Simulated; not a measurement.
Consider the following.

SrTe:
```
SrTe
1.0
    0.00000     3.35291     3.35291
    3.35291     0.00000     3.35291
    3.35291     3.35291     0.00000
Sr Te
1 1
Direct
  0.00000   0.00000   0.00000
  0.50000   0.50000   0.50000
```

This is the r²SCAN-relaxed structure.

All from the unnamed program at the r²SCAN level (PAW), unless another level is named. Estimate the Bader charges.

Sr +1.50, Te -1.50 e.

Space group Fm-3m (rock salt). The cell was relaxed with r²SCAN under the symmetry of its start. Spin–orbit coupling is left out wherever it is not named.

Potentials: the later of the program's two PAW sets.
